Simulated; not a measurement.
A starting guess for GaSb:

```yaml
crystal:
  lattice:
    - [4.33329, 0.00000, 0.00000]
    - [-2.16664, 3.75274, 0.00000]
    - [0.00000, 0.00000, 7.09692]
  atoms:
    - { symbol: Ga, position: [0.66667, 0.33333, 0.00000] }
    - { symbol: Ga, position: [0.33333, 0.66667, 0.50000] }
    - { symbol: Sb, position: [0.66667, 0.33333, 0.62520] }
    - { symbol: Sb, position: [0.33333, 0.66667, 0.12520] }
```

Q: What pressure does PBEsol in a plane-wave PAW code find here?

A: -0.5 GPa.

Q: Cell and atoms are relaxed under the start's symmetry. What changes?

A: The volume shrinks by 1.1 % and the energy falls by less than 1 meV/atom; space group P6_3mc. Structure at the end of this first relaxation, on a coarse k-mesh:
```yaml
crystal:
  lattice:
    - [4.31015, 0.00000, 0.00000]
    - [-2.15508, 3.73270, 0.00000]
    - [0.00000, 0.00000, 7.09193]
  atoms:
    - { symbol: Ga, position: [0.66667, 0.33333, 0.99969] }
    - { symbol: Ga, position: [0.33333, 0.66667, 0.49969] }
    - { symbol: Sb, position: [0.66667, 0.33333, 0.62551] }
    - { symbol: Sb, position: [0.33333, 0.66667, 0.12551] }
```

A made-up cell: these elements were put on the sites of a structure type; the Crystallography Open Database copy checked does not list it. It is not the phase usual at ambient conditions (space group No. 216). The cell was relaxed with PBEsol under the symmetry of its start; whether a distortion lowers the energy is not shown. Scalar-relativistic: spin–orbit coupling is off unless named, which matters more the heavier the elements.

Potentials: the later of the program's two PAW sets.
